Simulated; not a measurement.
CmRu₃ in the TiAl3-type structure

Level of theory: DFT, LDA, scalar-relativistic, collinear spin; plane waves to 420 eV with PAW datasets, Γ-centred 10×10×10 mesh, 0.05 eV Gaussian smearing. The datasets are the program's generated set soft_2.

```cif
data_structure
_symmetry_space_group_name_H-M 'I4/mmm'
_symmetry_Int_Tables_number 139
_cell_length_a 4.0884
_cell_length_b 4.0884
_cell_length_c 8.0354
_cell_angle_alpha 90.000
_cell_angle_beta 90.000
_cell_angle_gamma 90.000
_cell_volume 134.31
loop_
_atom_site_label
_atom_site_type_symbol
_atom_site_symmetry_multiplicity
_atom_site_Wyckoff_symbol
_atom_site_fract_x
_atom_site_fract_y
_atom_site_fract_z
_atom_site_occupancy
Cm1 Cm 2 a 0.00000 0.00000 0.00000 1
Ru1 Ru 2 b 0.50000 0.50000 0.00000 1
Ru2 Ru 4 d 0.00000 0.50000 0.25000 1
```

The structure was built from a prototype; whether the compound forms in it isn't claimed.

Magnetic state: ferromagnetic, site spin moments Cm 6.07; Ru -0.40, -0.38 μB.

The pressure at this geometry is -16.8 GPa.

Problem. Which orbitals carry the states at the Fermi level, and how many states are there?

Solution. Within 0.1 eV of it: Ru 4d 76 %, Cm 5f 11 % (shares among the projected shells; no valence p shell of Ru is among them; no valence p shell of Cm is among them). The density of states at the Fermi level is about 5.1 states/eV per cell, averaged over 0.3 eV.

Density of states (tetrahedra, averaged over 0.4 eV; states/eV per cell of 4 atoms; energy in eV from the Fermi level; projections on Löwdin-orthogonalised atomic orbitals, summed over sites):

```csv
E,total,Ru 4d up,Ru 4d down,Cm 5f up,Cm 5f down,Cm 6d up
-6.45,0.1,0.0,0.0,0.0,0.0,0.0
-6.05,0.2,0.0,0.0,0.0,0.0,0.0
-5.65,0.3,0.0,0.0,0.0,0.0,0.0
-5.25,0.4,0.0,0.0,0.0,0.0,0.0
-4.85,0.7,0.1,0.1,0.0,0.0,0.0
-4.45,2.9,0.7,0.8,0.0,0.0,0.3
-4.05,6.5,2.1,2.2,0.1,0.0,0.5
-3.65,7.7,2.8,2.9,0.3,0.1,0.4
-3.25,5.6,2.0,2.2,0.3,0.1,0.3
-2.85,5.8,2.1,2.2,0.7,0.1,0.3
-2.45,6.9,2.2,2.4,1.4,0.1,0.3
-2.05,10.5,2.4,2.5,4.7,0.1,0.3
-1.65,8.9,1.4,2.9,3.6,0.1,0.2
-1.25,9.9,2.5,3.4,3.2,0.2,0.2
-0.85,8.6,3.4,2.6,1.5,0.2,0.2
-0.45,7.0,2.3,3.0,0.5,0.3,0.2
-0.05,5.2,2.4,1.5,0.3,0.2,0.3
0.35,5.4,2.8,1.4,0.4,0.2,0.2
0.75,4.3,1.7,1.2,0.1,0.3,0.3
1.15,4.2,1.8,0.8,0.1,0.6,0.2
1.55,6.6,0.9,0.6,0.0,4.3,0.2
1.95,11.4,0.3,1.3,0.0,9.1,0.2
2.35,2.6,0.2,0.4,0.0,1.2,0.2
2.75,1.2,0.2,0.1,0.0,0.1,0.2
3.15,1.2,0.2,0.1,0.0,0.1,0.3
3.55,2.1,0.4,0.1,0.0,0.0,0.7
3.95,2.8,0.4,0.4,0.0,0.0,0.5
4.35,1.6,0.2,0.2,0.0,0.0,0.5
4.75,1.8,0.3,0.2,0.0,0.0,0.6
5.15,2.3,0.3,0.2,0.0,0.0,1.0
5.55,2.4,0.3,0.2,0.0,0.0,0.7
5.95,2.6,0.2,0.2,0.0,0.0,0.6
```

Without a U the 5f levels of Cm lie too near the Fermi level, so their share of the states there, and what hangs on it, is overstated. These numbers lack spin–orbit coupling. The run wasn't fully tested for a lower electronic state. Site moments are of spin, integrated over atomic spheres. No antiparallel order was tried.

Time and hardware: the run behind this (4 atoms in its input, 2 SCF iterations) needed 72 s of wall time on 4 threads (processor not recorded). The program was a development build.
